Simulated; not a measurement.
An unnamed-code run. Input:

Unnamed-code input:
```yaml
crystal:
  lattice:
    - [3.6183725532, 0.0, 0.0]
    - [0.0, 3.6183725532, 0.0]
    - [0.0, 0.0, 3.6183725532]
  atoms:
    - { symbol: Lu, position: [0.5, 0.5, 0.5] }
    - { symbol: Hg, position: [0.0, 0.0, 0.0] }
kpoints:
  mp_grid: { grid: [11, 11, 11] }
hamiltonian:
  xc: r2scan
  pseudopotentials: { kind: paw }
scf:
  occupations: { method: gaussian, width: 0.1 }
relax:
  f_tol: 0.01
  max_steps: 60
  cell: { stress_tol: 0.008 }
output: { eigenvalues: true }
```

Output (shortened):

```
Relaxation: its limit of steps is 60 (relax.max_steps)
Pseudopotentials: kind: paw
Pseudopotential: Lu, paw, valence charge 25
Pseudopotential: Hg, paw, valence charge 20
Functional definition: r2SCAN
Crystal: 2 atoms, lattice volume = 47.374 Å³
Basis set: ecut = 500 eV, 1213 PW (Γ), exchange–correlation on 108×108×108 points (64 copies of the dense FFT grid, shifted against one another)
Bands: 27, of which v1, the nominal top of the filled ones, is band 23 counted from 1 (22 counted from 0)
Symmetry: 48 space group operations
Space group: Pm-3m (ITA 221), of the structure as read, at distance tolerance 3.6e-5 Å
k-points: 56 of 1331
PAW frozen core: Lu, regenerated for the run's functional
PAW frozen core: Hg, regenerated for the run's functional
Initial wavefunctions: pseudopotential atomic-orbital guess
Eigensolver: davidson
Functional: x = r2scan, c = r2scan; τ floored in thin density (d = 2e-4 eV/Å³)
all-band conjugate gradients solve this SCF's bands
SCF 1 converged in 8 iterations: F = -28572.574765 eV  dr2 = 4.98e-8
relax step   1: F+E_penalty+E_count = -28572.57476471 eV  Δ(F+E_penalty+E_count) = +0.000e0 eV  max|allowed force component| = 0.0 eV/Å  Δτ_max = 0.0000 Å  P = -0.084 GPa  Ω = 47.374 Å³  (8 SCF iters, dr2 threshold 1.00e-7 eV, accepted)
density extrapolation: transplant  |δρ|_rms = 4.471e-2 e/Å³  SAD shift = 3.626e-3 e/Å³
Crystal: 2 atoms, lattice volume = 47.285 Å³
Initial density: handed on by an earlier stage of this run
Initial wavefunctions: those handed on with the density
SCF 2 converged in 6 iterations: F = -28572.574804 eV  dr2 = 5.46e-9
relax step   2: F+E_penalty+E_count = -28572.57480393 eV  Δ(F+E_penalty+E_count) = -3.922e-5 eV  max|allowed force component| = 0.0 eV/Å  Δτ_max = 0.0000 Å  P = +0.070 GPa  Ω = 47.285 Å³  energy of the carried Pulay correction = +3.523e-5 eV  (6 SCF iters, …
density extrapolation: transplant  |δρ|_rms = 4.478e-2 e/Å³  SAD shift = 1.654e-3 e/Å³
Crystal: 2 atoms, lattice volume = 47.325 Å³
SCF 3 converged in 5 iterations: F = -28572.574797 eV  dr2 = 1.02e-8
relax step   3: F+E_penalty+E_count = -28572.57479675 eV  Δ(F+E_penalty+E_count) = +7.185e-6 eV  max|allowed force component| = 0.0 eV/Å  Δτ_max = 0.0000 Å  P =  0.000 GPa  Ω = 47.325 Å³  energy of the carried Pulay correction = +1.916e-5 eV  (5 SCF iters, …
Crystal: 2 atoms, lattice volume = 47.325 Å³
Initial wavefunctions: pseudopotential atomic-orbital guess (no wavefunctions were taken with the density)
SCF 4 converged in 8 iterations: F = -28572.574776 eV  dr2 = 4.64e-14
relax step   4: F+E_penalty+E_count = -28572.57477603 eV  Δ(F+E_penalty+E_count) = +2.072e-5 eV  max|allowed force component| = 0.0 eV/Å  Δτ_max = 0.0000 Å  P =  0.000 GPa  Ω = 47.325 Å³  stress off target by 4.92e-4 GPa  SCF on the basis re-selected at this …
SCF converged after 8 iterations
Free energy (F): -28572.574776 eV
Harris-Foulkes:  -28572.574776 eV  (|F-HF|=7.28e-12)
Internal energy: -28572.569603 eV  (E = F + TS)
E sigma→0 (E₀):  -28572.572189 eV
Entropy (-TS):   -0.005173 eV (-2.587 meV/atom)
Fermi energy:    16.682900 eV
--- Per-component energies (eV) ---
  E_band       = -348.929739
  E_kinetic    = 1022.120378
  E_local      = -8778.187464  (includes V_loc(G=0)·N_el)
  E_nonlocal   = 640.088776
  E_hartree    = 3704.330895
  E_xc         = -424.151328
  E_vxc        = -584.640680  (∫ρ·V_xc dr)
  E_paw        = -17352.298658  (= ΣΔE_a)
  E_vpaw       = -93.477478  (= ΣTr[D̂ρ^β])
  E_aug_tail   = 0.000409  (compensation charges beyond the density's cutoff)
  E_vtau       = 36.504537  (kinetic-family band-sum trace: ∫τ·v_τ [+ j·A + Jᵃ·Aᵃ] dr)
  E_ewald      = -7385.001207
  E_core_change = 0.528595  (= ΣΔE_core)
  E_smearing   = -0.005173  (= −TS)
  E_closure    =  0.000000  (closes the sum)
  Σ components = -28572.574776   (vs F -28572.574776, Δ=0.00e0)
--- Forces (eV/Å), atoms counted from 1 ---
  atom   1  Lu     0.00000000     0.00000000     0.00000000
  atom   2  Hg     0.00000000     0.00000000     0.00000000
  max |Σ_I F_I| component: 0.0 eV/Å
--- Stress (GPa, compression-positive) ---
       -0.000492       0.000000       0.000000
        0.000000      -0.000492       0.000000
        0.000000       0.000000      -0.000492
  P = ⅓ Tr σ = -0.0005 GPa (-0.005 kbar)
  The stress holds the Pulay correction. Without it, at fixed plane waves, as pw.x and ABINIT print it: P = -0.0637 GPa
  The stress includes an estimate of the error left by incomplete SCF convergence (largest component  0.0000 GPa …
--- Band table (eV; the first three rows and the last of 56) ---
  k-point 0: bands = ["-101.4509", "-49.2248", "-49.2248", "-49.2248", "-42.0212", "-11.9683", "-11.9683", "-11.9683", "7.4262", "8.2153", "8.2153", "8.9252", "8.9252", "8.9252", "10.8596", "10.8596", "10.8596", "10.8671", "10.8671", "10.8671", "10.8854", …
  k-point 1: bands = ["-101.4509", "-49.2252", "-49.2248", "-49.2248", "-42.0207", "-11.9827", "-11.9673", "-11.9673", "7.5555", "8.2274", "8.2637", "8.9099", "8.9099", "8.9279", "10.8616", "10.8616", "10.8617", "10.8641", "10.8706", "10.8706", "10.8889", …
  k-point 2: bands = ["-101.4509", "-49.2261", "-49.2248", "-49.2248", "-42.0195", "-12.0211", "-11.9647", "-11.9647", "7.9085", "8.2600", "8.4266", "8.8694", "8.8694", "8.9351", "10.8565", "10.8670", "10.8670", "10.8676", "10.8800", "10.8800", "10.8986", …
  k-point 55: bands = ["-101.4507", "-49.2283", "-49.2283", "-49.2283", "-42.0056", "-12.0993", "-12.0993", "-12.0993", "8.4506", "8.4731", "8.4731", "9.3699", "9.3699", "10.7935", "10.8605", "10.8609", "10.8609", "10.8858", "10.8858", "10.8867", "13.6679", …
  band table: 27 of 27 bands, residual norms ≤ 1.0e-3 eV
--- Relaxed structure (3 steps of the walk, 3 accepted, 1 SCFs on fresh bases) ---
  F+E_penalty+E_count = -28572.57477603 eV   max|allowed force component| = 0.0 eV/Å   (the final SCF, on the basis selected at the relaxed cell)
to start a new deck from the relaxed geometry:
  cell:  # Å, volume = 47.3253 Å³
    - [3.6171336967913046, 0.0, 0.0]
    - [0.0, 3.6171336967913046, 0.0]
    - [0.0, 0.0, 3.6171336967913046]
  atoms:
    - { symbol: Lu, position: [0.5, 0.5, 0.5] }
    - { symbol: Hg, position: [-1.2505694824174657e-46, 0.0, 0.0] }
```

Cost: roughly 25 core-seconds on shared cores.

The first step of the workflow began from a Materials Project structure, measured or hypothetical; the Crystallography Open Database files this formula in space group No. 221, but the cells were not matched. Its standing as an ambient phase is unchecked. The r²SCAN relaxation kept the symmetry of its start; whether a distortion lowers the energy is not shown. Scalar-relativistic: spin–orbit coupling is off unless named, which matters more the heavier the elements.

Potentials: the later of the program's two PAW sets.

The unnamed code is a plane-wave DFT program.
